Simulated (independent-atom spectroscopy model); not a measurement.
**X-ray reflectivity of PbS / SiC**

Simulated: specular X-ray reflectivity by Parratt recursion with Névot-Croce roughness and Henke factors; no beam divergence or background; θ is the grazing angle of incidence, not 2θ. Photon energy 10000 eV; layers from the top.

```csv
layer,density (g/cm³),thickness (nm),roughness of its top (nm)
PbS,7.51,10.7,0.49
SiC,3.21,substrate,0.99
```

(θ (°), log₁₀ R): (0.100, -0.02), (0.150, -0.04), (0.200, -0.07), (0.250, -0.21), (0.300, -0.47), (0.350, -0.95), (0.400, -1.70), (0.450, -2.24), (0.500, -2.08), (0.550, -2.09), (0.600, -2.29), (0.650, -2.65), (0.700, -3.06), (0.750, -3.20), (0.800, -3.13), (0.850, -3.15), (0.900, -3.28), (0.950, -3.51), (1.000, -3.76), (1.050, -3.91), (1.100, -3.95), (1.150, -3.98), (1.200, -4.07), (1.250, -4.22), (1.300, -4.39), (1.350, -4.53), (1.400, -4.62), (1.450, -4.69), (1.500, -4.78), (1.550, -4.89), (1.600, -5.02), (1.650, -5.14), (1.700, -5.25), (1.750, -5.35), (1.800, -5.44), (1.850, -5.55), (1.900, -5.66), (1.950, -5.77), (2.000, -5.89), (2.050, -5.99), (2.100, -6.10), (2.150, -6.21), (2.200, -6.32), (2.250, -6.43), (2.300, -6.55), (2.350, -6.66), (2.400, -6.78), (2.450, -6.89), (2.500, -7.01), (2.550, -7.12)

The reflectivity stays below one half from 0.3° on. Away from its ends the grid shows 2 minima deeper than 0.02 in log₁₀ R, and log₁₀ R is -7.1 at 2.55°.
